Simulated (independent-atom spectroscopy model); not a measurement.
Calculated: angle-resolved photoelectron peak ratio of a uniform film on a substrate, with effective attenuation lengths from TPP-2M inelastic mean free paths (nominal band gaps) corrected for elastic scattering by the single-scattering albedo, Dirac-Hartree-Slater cross sections, magic-angle geometry in the dipole approximation. Angles are from the surface normal. Film WS₂ (6.92 g/cm³) on Si (2.33 g/cm³), photon energy 9251.7 eV, peaks W 3p3/2 (film) and Si 1s (substrate).

Attenuation lengths: 8.26 nm for the film peak in the film, 8.72 nm for the substrate peak in the film and 12.1 nm in the substrate.

Problem. The model is R = R∞·[1 − exp(−d/(L_f cos θ))]/exp(−d/(L_s cos θ)), with L_f and L_s the lengths of the film and substrate peaks in the film, and R∞ = 1.112 the ratio of the two bulk signals. How thick is the film?

```tsv
emission angle (°)	film/substrate ratio
0	4.52
10	4.66
20	5.13
30	6.10
40	8.06
45	9.80
50	12.6
55	17.3
```

Solution. d = 14 nm. At normal emission 1 − exp(−d/L_f) = 0.817 and exp(−d/L_s) = 0.201, which gives R ≈ 4.52.
